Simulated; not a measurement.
A run. Input:

Input:
```yaml
crystal:
  lattice:
    - [0.0, 2.7274166841, 2.7274166841]
    - [2.7274166841, 0.0, 2.7274166841]
    - [2.7274166841, 2.7274166841, 0.0]
  atoms:
    - { symbol: Ca, position: [0.0, 0.0, 0.0] }
kpoints:
  mp_grid: { grid: [13, 13, 13] }
  band_path:
    path:
      - [[0.0, 0.0, 0.0], [0.5, 0.0, 0.5], [0.625, 0.25, 0.625]]  # Γ-X-U
      - [[0.375, 0.375, 0.75], [0.0, 0.0, 0.0], [0.5, 0.5, 0.5], [0.5, 0.25, 0.75], [0.5, 0.0, 0.5]]  # K-Γ-L-W-X
    npoints: 18
basis: { xc_grid: 2 }
hamiltonian:
  xc: pbesol
  pseudopotentials: { paw: { folder: ./paw }, kind: paw }
scf:
  n_extra_bands: 8
  convergence: { dr2_threshold: 0.0000000001 }
  occupations: { method: gaussian, width: 0.1 }
checkpoint: { write: metal.run }
output:
  forces: true
  stress: true
  eigenvalues: true
  cutoff_correction: 700 eV
  dos:
    e_range: [-15.0, 12.0]
    de: 0.05
    nscf_kmesh: { grid: [20, 20, 20] }
    projected: { site_lists: { cell: [Ca] } }
```

Output (shortened):

```
Pseudopotential: Ca, paw, valence charge 10
Functional definition: PBEsol
Crystal: 1 atoms, lattice volume = 40.577 Å³
Basis set: ecut = 420 eV, 821 PW (Γ), exchange–correlation on 54×54×54 points (8 copies of the dense FFT grid, shifted against one another)
Bands: 13, of which v1, the nominal top of the filled ones, is band 5 counted from 1 (4 counted from 0)
Symmetry: 48 space group operations
Space group: Fm-3m (ITA 225), of the structure as read, at distance tolerance 3.4e-5 Å
k-points: 84 of 2197
SCF iter   1: F=—  HF=-1793.734488 eV  |F-HF|=—  |Δ(HF+E_count)|=         —  Δρ=6.64e-3  dr2=1.60e-2  ethr=3.10e-3  ⟨swp⟩=7.1  Hψ=8542  notcnv=0  defer=17
preconditioner: auto → none
SCF iter   2: F=—  HF=-1793.735676 eV  |F-HF|=—  |Δ(HF+E_count)|=   1.19e-3  Δρ=4.36e-3  dr2=7.88e-3  ethr=1.60e-4  ⟨swp⟩=1.1  Hψ=1777  notcnv=0  defer=33
SCF iter   3: F=—  HF=-1793.737082 eV  |F-HF|=—  |Δ(HF+E_count)|=   1.41e-3  Δρ=4.26e-4  dr2=6.11e-5  ethr=7.88e-5  ⟨swp⟩=1.0  Hψ=897  notcnv=0  defer=33
SCF iter   4: F=—  HF=-1793.737063 eV  |F-HF|=—  |Δ(HF+E_count)|=   1.82e-5  Δρ=6.67e-5  dr2=1.69e-6  ethr=6.11e-7  ⟨swp⟩=2.7  Hψ=1321  notcnv=0  defer=33
SCF iter   5: F=—  HF=-1793.737063 eV  |F-HF|=—  |Δ(HF+E_count)|=   5.39e-7  Δρ=9.45e-6  dr2=5.13e-8  ethr=1.69e-8  ⟨swp⟩=2.0  Hψ=1239  notcnv=0  defer=33
SCF iter   6: F=—  HF=-1793.737062 eV  |F-HF|=—  |Δ(HF+E_count)|=   4.16e-7  Δρ=1.87e-6  dr2=6.50e-10  ethr=5.13e-10  ⟨swp⟩=2.0  Hψ=1286  notcnv=0  defer=33
SCF iter   7: F=-1793.737062 eV  HF=-1793.737062 eV  |F-HF|=4.09e-12  |Δ(HF+E_count)|=  3.15e-10  Δρ=1.36e-7  dr2=3.21e-12  ethr=1.00e-12  ⟨swp⟩=7.9  Hψ=4816  notcnv=0
SCF 1 converged in 7 iterations: F = -1793.737062 eV  dr2 = 3.21e-12
NSCF: frozen V_eff on 110 k-points
NSCF: frozen V_eff on 256 k-points
SCF converged after 7 iterations
Free energy (F): -1793.737062 eV
Harris-Foulkes:  -1793.737062 eV  (|F-HF|=4.09e-12)
Internal energy: -1793.729237 eV  (E = F + TS)
E sigma→0 (E₀):  -1793.733150 eV
Entropy (-TS):   -0.007826 eV (-7.826 meV/atom)
Estimated correction to a cutoff of 700 eV: -0.000087 eV
Fermi energy:    5.164751 eV
--- Per-component energies (eV) ---
  E_band       = -171.473324
  E_kinetic    = 251.635470
  E_local      = -839.824283  (includes V_loc(G=0)·N_el)
  E_nonlocal   = 91.263515
  E_hartree    = 276.919114
  E_xc         = -125.068163
  E_vxc        = -155.949571  (∫ρ·V_xc dr)
  E_paw        = -843.618728  (= ΣΔE_a)
  E_vpaw       = -72.436704  (= ΣTr[D̂ρ^β])
  E_aug_tail   = -0.000005  (compensation charges beyond the density's cutoff)
  E_ewald      = -605.154951
  E_core_change = 0.118794  (= ΣΔE_core)
  E_smearing   = -0.007826  (= −TS)
  E_closure    = 0.000000  (closes the sum)
  Σ components = -1793.737062   (vs F -1793.737062, Δ=0.00e0)
  [band-id]    e_kinetic+e_local+e_nonlocal+2·e_hartree+e_vxc+e_vpaw+e_augmentation_tail = -171.473350   (vs E_band -171.473324, Δ=-2.64e-5)
--- Forces (eV/Å), atoms counted from 1 ---
  atom   1  Ca     0.00000000     0.00000000     0.00000000
  max |Σ_I F_I| component: 0.0 eV/Å
--- Stress (GPa, compression-positive) ---
       -0.003023       0.000000       0.000000
        0.000000      -0.003023       0.000000
        0.000000       0.000000      -0.003023
  P = ⅓ Tr σ = -0.0030 GPa (-0.030 kbar)
--- Band table (eV; the first three rows and the last of 84) ---
  k-point 0: bands = ["-36.6011", "-17.5876", "-17.5876", "-17.5876", "1.0628", "7.5406", "7.5406", "7.5406", "8.6685", "8.6685", "14.4319", "16.5415", "16.5415"]
  k-point 1: bands = ["-36.6001", "-17.5971", "-17.5889", "-17.5889", "1.1675", "7.4262", "7.5813", "7.5813", "8.6326", "8.6326", "14.5688", "15.7549", "16.6288"]
  k-point 2: bands = ["-36.5975", "-17.6232", "-17.5925", "-17.5925", "1.4751", "7.1228", "7.6682", "7.6682", "8.5753", "8.5753", "14.3297", "15.0015", "16.8162"]
  k-point 83: bands = ["-36.5791", "-17.7004", "-17.6869", "-17.6459", "5.2637", "5.8503", "5.8927", "7.8804", "9.5065", "10.2234", "10.7816", "10.8845", "12.3545"]
```

Cost: roughly 9 core-seconds on shared cores.

The cell was relaxed with PBEsol under the symmetry of its start.

Potentials: the earlier of the program's two PAW sets. The files were generated under PBE; for other functionals the program regenerates the frozen cores, and for LDA and PBEsol the local potential too.

The program is a plane-wave DFT code.
